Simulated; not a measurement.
## W started on a Ti site in rutile TiO2, 72 atoms, charge +2

Computed with an electronic-structure code, DFT, PBEsol, PAW, plane waves.

Command:

```sh
dft run in.yaml --threads 8 --pin off --max-ram 15200MiB --runs-dir r --events-out ev --progress --plain
```

The input less its lattice and atoms:

```yaml
crystal:
  symmetry: { detect: false }
kpoints:
  mp_grid: { grid: [1, 1, 1], shift: [0.25, 0.25, 0.25] }
hamiltonian:
  xc: pbesol
total_charge: 2
scf:
  occupations: { method: fermi_dirac, width: 0.01 }
relax:
  f_tol: 0.03
  max_steps: 80
  escape_saddle: false
  adjacent_minimum: "off"
output:
  forces: true
  eigenvalues: true
  populations: true
  charged_corrections: { epsilon: 100 }
  write_density: true
  write_potential: true
  elf: true
  volumetric_format: npy
```

Start:

```
Ti W O
1.0
     9.18283    0.00000    0.00000
     0.00000    9.18283    0.00000
     0.00000    0.00000    8.81661
Ti W O
23 1 48
Cartesian
  9.1681 0.0362 0.0321
  9.1519 9.1574 2.9441
  0.0043 9.1794 5.8388
  9.1680 4.5913 0.0091
  9.1195 4.5673 2.9380
  9.1763 4.6242 5.8613
  4.5648 0.0172 8.8150
  4.5702 0.0072 2.9489
  4.5894 9.1818 5.8846
  4.5728 4.6099 8.8022
  4.5782 4.5736 5.9141
  2.2822 2.2795 1.4851
  2.3141 2.2861 4.4137
  2.3378 2.2991 7.3185
  2.2817 6.8671 1.4929
  2.2895 6.8781 4.3913
  2.2968 6.9021 7.3909
  6.8965 2.2688 1.4798
  6.8919 2.2951 4.4046
  6.8830 2.3007 7.3634
  6.8834 6.8748 1.4738
  6.8459 6.9097 4.4152
  6.9108 6.9272 7.3262
  4.6059 4.5649 2.9256
  1.3815 1.3834 0.0030
  1.3928 1.3798 2.9221
  1.3755 1.3840 5.8816
  1.4009 5.9996 0.0004
  1.3949 5.9901 2.9198
  1.3669 5.9845 5.8883
  6.0194 1.4265 8.7947
  5.9650 1.3792 2.9362
  5.9777 1.4166 5.8847
  5.9789 5.9991 8.7946
  6.0020 5.9868 2.9135
  5.9708 6.0179 5.9056
  3.2017 3.2128 8.7671
  3.2420 3.1791 2.9589
  3.1748 3.2261 5.8839
  3.1721 7.8078 0.0027
  3.1743 7.7799 2.9353
  3.1937 7.7904 5.8926
  7.7818 3.1932 8.7773
  7.8319 3.2110 2.9291
  7.7905 3.1879 5.8861
  7.7762 7.7759 8.8083
  7.8072 7.8031 2.9666
  7.7526 7.8006 5.8856
  0.9178 3.6943 1.4481
  0.8987 3.6678 4.4000
  0.9037 3.7039 7.3252
  0.8653 8.3191 1.4723
  0.8794 8.2850 4.4420
  0.9071 8.3170 7.3190
  5.5260 3.7331 1.4769
  5.4984 3.7245 4.4094
  5.4465 3.6827 7.3442
  5.5180 8.2926 1.4477
  5.4782 8.2702 4.4127
  5.5155 8.2659 7.3654
  3.7186 0.8857 1.4569
  3.7026 0.8836 4.3878
  3.6744 0.8872 7.3327
  3.7100 5.4754 1.4664
  3.6818 5.5002 4.4124
  3.7171 5.5020 7.3507
  8.2806 0.9131 1.4645
  8.2882 0.9161 4.4104
  8.2684 0.9251 7.3068
  8.2849 5.4789 1.4558
  8.2921 5.4619 4.3969
  8.3017 5.5042 7.3485
```

Steps:

```csv
step,energy less the first (eV),largest force component (eV/Å)
start,0.000,2.623
1,-1.187,0.907
2,-1.462,0.086
3,-1.466,0.037
4,-1.467,0.045
5,-1.469,0.008
```

End:

```
Ti W O
1.0
     9.18283    0.00000    0.00000
     0.00000    9.18283    0.00000
     0.00000    0.00000    8.81661
Ti W O
23 1 48
Direct
  0.99935 0.00040 0.99779
  0.00057 0.99930 0.33314
  0.99962 0.00074 0.66867
  0.00061 0.49822 0.99989
  0.99624 0.50341 0.33316
  0.00103 0.50024 0.66656
  0.50040 0.99805 0.00015
  0.49666 0.00390 0.33345
  0.50094 0.00000 0.66669
  0.49942 0.50053 0.99495
  0.49957 0.50077 0.67196
  0.24429 0.24762 0.16282
  0.24380 0.24854 0.50224
  0.25513 0.25198 0.83255
  0.24356 0.75499 0.16663
  0.24496 0.75669 0.49983
  0.24751 0.75231 0.83321
  0.75521 0.24335 0.16635
  0.75682 0.24479 0.49996
  0.75083 0.24899 0.83317
  0.75204 0.75542 0.16345
  0.75171 0.75623 0.50276
  0.74821 0.74525 0.83305
  0.50024 0.49967 0.33340
  0.15218 0.15259 0.99903
  0.15224 0.15213 0.33291
  0.15211 0.15277 0.66695
  0.15324 0.65216 0.99975
  0.15179 0.65360 0.33318
  0.15318 0.65238 0.66620
  0.65182 0.15362 0.99986
  0.65279 0.15262 0.33316
  0.65210 0.15346 0.66617
  0.65087 0.65114 0.00118
  0.64903 0.64929 0.33290
  0.65078 0.65124 0.66489
  0.34888 0.34927 0.00120
  0.35082 0.35113 0.33321
  0.34900 0.34929 0.66489
  0.34781 0.84685 0.99992
  0.34647 0.84842 0.33299
  0.34794 0.84691 0.66640
  0.84664 0.34801 0.00000
  0.84757 0.34727 0.33303
  0.84644 0.34834 0.66635
  0.84741 0.84798 0.99916
  0.84796 0.84790 0.33313
  0.84749 0.84793 0.66703
  0.09845 0.40213 0.16681
  0.09832 0.40209 0.49932
  0.09789 0.40180 0.83289
  0.09678 0.90327 0.16592
  0.09685 0.90340 0.50021
  0.09713 0.90299 0.83307
  0.59709 0.40302 0.17171
  0.59718 0.40302 0.49444
  0.59641 0.40376 0.83314
  0.59805 0.90171 0.16674
  0.59799 0.90174 0.49919
  0.59835 0.90220 0.83304
  0.40186 0.09892 0.16629
  0.40174 0.09886 0.49977
  0.40154 0.09815 0.83292
  0.40254 0.59749 0.17197
  0.40262 0.59769 0.49423
  0.40316 0.59699 0.83315
  0.90299 0.09710 0.16641
  0.90311 0.09718 0.49970
  0.90241 0.09770 0.83308
  0.90126 0.59835 0.16629
  0.90119 0.59833 0.49969
  0.90193 0.59856 0.83313
```

The run converged.

Time: 78 s of wall time on 8 threads of a Neoverse-V1 processor, on a host shared with other runs; peak host memory 1.8 GiB.

(1) How much energy did the relaxation gain, and which atom moved most?

The one k point has no symmetry partners, which can distort the end along one axis.

## Answers

(1) 1.47 eV in 5 steps, from a start with small random displacements; atom 23 (Ti) moved 0.09 Å, the median atom 0.04 Å (drift of the whole cell removed).
